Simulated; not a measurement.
ZnSiP2:
```cif
data_P4Si2Zn2
_chemical_formula_sum 'Zn2 Si2 P4'
_space_group_name_H-M_alt 'P 1'
_space_group_IT_number 1
_cell_length_a 6.40468
_cell_length_b 6.40468
_cell_length_c 6.40468
_cell_angle_alpha 131.059
_cell_angle_beta 131.059
_cell_angle_gamma 71.719
loop_
_space_group_symop_operation_xyz
  'x, y, z'
loop_
_atom_site_label
_atom_site_type_symbol
_atom_site_fract_x
_atom_site_fract_y
_atom_site_fract_z
_atom_site_occupancy
Zn1 Zn 0.75000 0.25000 0.50000 1
Zn2 Zn 0.00000 0.00000 0.00000 1
Si1 Si 0.25000 0.75000 0.50000 1
Si2 Si 0.50000 0.50000 0.00000 1
P1 P 0.13787 0.12500 0.51287 1
P2 P 0.61213 0.62500 0.48713 1
P3 P 0.37500 0.86213 0.98713 1
P4 P 0.87500 0.38787 0.01287 1
```

Relaxed with LDA.

**Question.** Give the optical modes at the zone centre with their infrared and Raman activity from DFPT, DFT-LDA with PAW potentials.

**Answer.** Transverse frequencies, without the LO–TO term; a row sums one degenerate level.

| ω (cm⁻¹) | degeneracy | IR ((D/Å)²/amu) | Raman (Å⁴/amu) | activity | symmetry |
|---|---|---|---|---|---|
| 104 | 2 | 0.00 | 30 | Raman | E |
| 134 | 1 | 0.00 | 60 | Raman | B1 |
| 148 | 1 | 0.00 | 0.67 | Raman | B2 |
| 183 | 2 | 0.59 | 230 | IR+Raman | E |
| 261 | 2 | 1.45 | 3.8 | IR+Raman | E |
| 328 | 1 | 0.00 | 160 | Raman | B1 |
| 330 | 1 | 0.00 | 0 | silent | A2 |
| 337 | 2 | 3.72 | 41 | IR+Raman | E |
| 338 | 1 | 0.00 | 190 | Raman | A1 |
| 353 | 1 | 6.29 | 6.7 | IR+Raman | B2 |
| 383 | 1 | 0.00 | 0 | silent | A2 |
| 460 | 2 | 3.73 | 25 | IR+Raman | E |
| 467 | 1 | 0.00 | 13 | Raman | B1 |
| 488 | 2 | 27.74 | 6.0 | IR+Raman | E |
| 489 | 1 | 13.71 | 47 | IR+Raman | B2 |

**Question.** How high does the top mode go among those that the LO–TO term moves?

**Answer.** 508 cm⁻¹ for q along x, 508 cm⁻¹ for q along y, 508 cm⁻¹ for q along z.

Space group I-42d (chalcopyrite). Symmetry was held in the LDA relaxation; phonons on a q-mesh show no instability.

Potentials: the later of the program's two PAW sets.
